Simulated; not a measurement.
TiS2:
Space group P-3m1 (No. 164); a = 3.4148 Å, b = 3.4148 Å, c = 5.7891 Å, α = 90.00°, β = 90.00°, γ = 120.00°

```
atom  site  symmetry       x       y       z
----  ----  --------  ------  ------  ------
Ti      1a      -3m.  0.0000  0.0000  0.0000
S       2d       3m.  0.3333  0.6667  0.2421
```

Relaxed with r²SCAN+D4.

Give the optical modes at the zone centre with their infrared activity from DFPT, plane-wave PAW r²SCAN+D4.

Transverse frequencies, without the LO–TO term; a row sums one degenerate level.

```json
[
 {"ω (cm⁻¹)": "100", "degeneracy": "2", "IR ((D/Å)²/amu)": "109.21", "activity": "IR", "symmetry": "Eu"},
 {"ω (cm⁻¹)": "250", "degeneracy": "2", "IR ((D/Å)²/amu)": "0.00", "activity": "IR-inactive", "symmetry": "Eg"},
 {"ω (cm⁻¹)": "342", "degeneracy": "1", "IR ((D/Å)²/amu)": "0.00", "activity": "IR-inactive", "symmetry": "A1g"},
 {"ω (cm⁻¹)": "377", "degeneracy": "1", "IR ((D/Å)²/amu)": "3.19", "activity": "IR", "symmetry": "A2u"}
]
```

How high does the top mode go among those that the LO–TO term moves?

332 cm⁻¹ for q along x, 332 cm⁻¹ for q along y, 397 cm⁻¹ for q along z.

The r²SCAN+D4 relaxation kept the symmetry of its start; phonons on a q-mesh show no instability. No spin polarisation was allowed.

Potentials: the later of the program's two PAW sets.
